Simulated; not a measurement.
Does relaxation matter for the field gradients of SiO2 with indium replacing Si?

Start: a supercell of SiO2 (quartz type, P3_121) built from a structure deposited in the COD, with all atoms left at the host's positions.

Space group C2 (No. 5); a = 8.5144, b = 14.7474, c = 10.8182 Å.

| site | Wyckoff | site symmetry | x | y | z |
| --- | --- | --- | --- | --- | --- |
| In | 2b | 2 | 0.5000 | 0.3232 | 0.5000 |
| Si2 | 2a | 2 | 0.5000 | 0.3232 | 0.0000 |
| Si3 | 2b | 2 | 0.5000 | 0.9899 | 0.5000 |
| Si4 | 2a | 2 | 0.5000 | 0.9899 | 0.0000 |
| Si5 | 2b | 2 | 0.5000 | 0.6566 | 0.5000 |
| Si6 | 2a | 2 | 0.5000 | 0.6566 | 0.0000 |
| Si7 | 4c | 1 | 0.7349 | 0.0884 | 0.3333 |
| Si8 | 4c | 1 | 0.7349 | 0.0884 | 0.8333 |
| Si9 | 4c | 1 | 0.7349 | 0.7551 | 0.3333 |
| Si10 | 4c | 1 | 0.7349 | 0.7551 | 0.8333 |
| Si11 | 4c | 1 | 0.2349 | 0.9217 | 0.3333 |
| Si12 | 4c | 1 | 0.2349 | 0.9217 | 0.8333 |
| O19 | 4c | 1 | 0.7929 | 0.0203 | 0.2262 |
| O20 | 4c | 1 | 0.7929 | 0.0203 | 0.7262 |
| O21 | 4c | 1 | 0.2929 | 0.1870 | 0.2262 |
| O22 | 4c | 1 | 0.2929 | 0.1870 | 0.7262 |
| O23 | 4c | 1 | 0.2929 | 0.8536 | 0.2262 |
| O24 | 4c | 1 | 0.2929 | 0.8536 | 0.7262 |
| O25 | 4c | 1 | 0.6340 | 0.9267 | 0.5595 |
| O26 | 4c | 1 | 0.6340 | 0.9267 | 0.0595 |
| O27 | 4c | 1 | 0.1340 | 0.0934 | 0.5595 |
| O28 | 4c | 1 | 0.1340 | 0.0934 | 0.0595 |
| O29 | 4c | 1 | 0.6340 | 0.2601 | 0.5595 |
| O30 | 4c | 1 | 0.6340 | 0.2601 | 0.0595 |
| O31 | 4c | 1 | 0.5731 | 0.0530 | 0.3928 |
| O32 | 4c | 1 | 0.5731 | 0.0530 | 0.8928 |
| O33 | 4c | 1 | 0.5731 | 0.7196 | 0.3928 |
| O34 | 4c | 1 | 0.5731 | 0.7196 | 0.8928 |
| O35 | 4c | 1 | 0.5731 | 0.3863 | 0.3928 |
| O36 | 4c | 1 | 0.5731 | 0.3863 | 0.8928 |

One atom of each set is listed; the run and its k-mesh use a cell of 54 atoms with edges of 8.51, 8.51, 10.82 Å.

All values are calculated (DFT, PBE, plane waves and PAW, scalar-relativistic, collinear spin, 420 eV cutoff, Γ-centred 3×3×2 k-points, Fermi–Dirac smearing 0.01 eV), not measured. Start moments as typed (μB): 1 on each In, none on the rest.

The largest force at the start is 21 eV/Å. Relaxing the ions at fixed cell moves them by 0.505 Å at most (atom 49, O) and 0.180 Å rms.

| site | moved (Å) | first shell before | first shell after | V_zz before (10²¹ V/m²) | η before |
| --- | --- | --- | --- | --- | --- |
| In | 0.124 | 4 O at 1.61 Å | 4 O at 2.00–2.01 Å | -2.71 | 0.21 |
| Si4 | 0.034 | 4 O at 1.61 Å | 4 O at 1.62–1.63 Å | 0.82 | 0.55 |
| Si5 | 0.027 | 4 O at 1.61 Å | 4 O at 1.62–1.64 Å | 0.82 | 0.48 |
| Si6 | 0.097 | 4 O at 1.61 Å | 4 O at 1.62–1.63 Å | 0.82 | 0.54 |
| Si8 | 0.090 | 4 O at 1.61 Å | 4 O at 1.61–1.62 Å | 0.82 | 0.54 |
| Si9 | 0.216 | 4 O at 1.61 Å | 4 O at 1.61–1.64 Å | 1.03 | 0.66 |
| Si10 | 0.036 | 4 O at 1.61 Å | 4 O at 1.63–1.64 Å | 0.81 | 0.63 |
| Si11 | 0.110 | 4 O at 1.61 Å | 4 O at 1.61–1.64 Å | -1.18 | 0.62 |
| Si12 | 0.045 | 4 O at 1.61 Å | 4 O at 1.62–1.64 Å | 0.83 | 0.59 |
| O29 | 0.505 | 1 In at 1.61 Å, 1 Si at 1.61 Å, angle 144° | 1 Si at 1.61 Å, 1 In at 2.00 Å, angle 126° | -7.79 | 0.97 |
| O33 | 0.283 | 2 Si at 1.61 Å, angle 144° | 2 Si at 1.64 Å, angle 132° | 9.03 | 0.22 |
| O34 | 0.081 | 2 Si at 1.61 Å, angle 144° | 2 Si at 1.63 Å, angle 144° | 9.14 | 0.20 |
| O35 | 0.390 | 1 Si at 1.61 Å, 1 In at 1.61 Å, angle 144° | 1 Si at 1.61 Å, 1 In at 2.01 Å, angle 126° | 8.12 | 0.76 |

Task: What are V_zz and η after the relaxation?

Result: 

```csv
site,V_zz after,η after,change of V_zz
In,2.96,0.32,–
Si4,-0.61,0.81,–
Si5,-1.33,0.28,–
Si6,-0.60,0.52,–
Si8,1.17,0.99,+0.35
Si9,-1.72,0.41,–
Si10,-0.54,0.89,–
Si11,-1.81,0.46,-0.63
Si12,-0.84,0.81,–
O29,4.86,0.44,–
O33,8.58,0.27,-0.45
O34,9.70,0.21,+0.56
O35,5.76,0.37,-2.36
```

The largest change of V_zz along a kept axis is on O35, from 8.12 to 5.76. The whole tensor moves most on O29, by 6.87 along its most changed direction. In per cent, |V_zz| changes by -29 to +6 on O (all sites that start above 2, bar those whose gradient vanishes or changes sign or whose main axis turns by over 40°). Where |V_zz| stays above 0.1 and the axes keep their order, η moves most on Si8, from 0.54 to 0.99. On Si11 V_xx and V_yy change places (or their axes turn by over 50°), so the two values of η hide a larger change. On O29, In, Si9, Si12, Si6, Si5, Si4, Si10 the largest principal value lies along another axis in the second run, so the two V_zz can't be compared directly. The table leaves out 17 of the 30 sites, with |V_zz| up to 9.73; their tensors move by 1.85 at most along any direction. The statements above cover all sites. The electronic state changes along with the positions (the gap closes), so the changes aren't those of geometry alone. The host's own positions weren't relaxed first, so part of the change far from the defect can be the host's relaxation.

The defect repeats with the cell of 54 atoms, so it feels its images: sites between two images don't show the values beside a lone defect, and zeros or small values of η there can come from the images' arrangement. O and Si carry a gradient in the pure host already, so the values there aren't the defect's effect alone. Without spin–orbit coupling (the program notes it for In) the gradients can shift by some per cent, and by up to a factor of two, as the program warns. The run lost most of its start moments on In; a state with other moments may lie lower.
Before: With a gap of 0.3 eV on this mesh, small gradients can still move by 0.1 × 10²¹ V/m² or more as the k-mesh gets denser. The cell keeps the host's lattice, where the PBE pressure is 18 GPa. The neighbours have not yet relaxed around the defect (largest force 21 eV/Å), so the values at and beside it are those of a strained start, not of the defect in a real crystal.
After: The relaxation keeps the site symmetry 2 of the start, so the impurity can move only along its axis; a distortion that would localise the partly filled state isn't explored. The defect cell has no gap above 0.1 eV on its mesh, so the values can hang on the smearing and the k-mesh.

Run times: of two timed runs behind this (inputs of 54 atoms), the shorter took 3.2 min of wall time and the longer 17 min, on 4 threads of Arm Neoverse V1. Launch command: `dft run input.yaml --threads 4 --pin off --max-ram 8192MiB --backend cpu --events-out ev --progress --plain --runs-dir out`. The machines were shared with other jobs. The program was a development build.
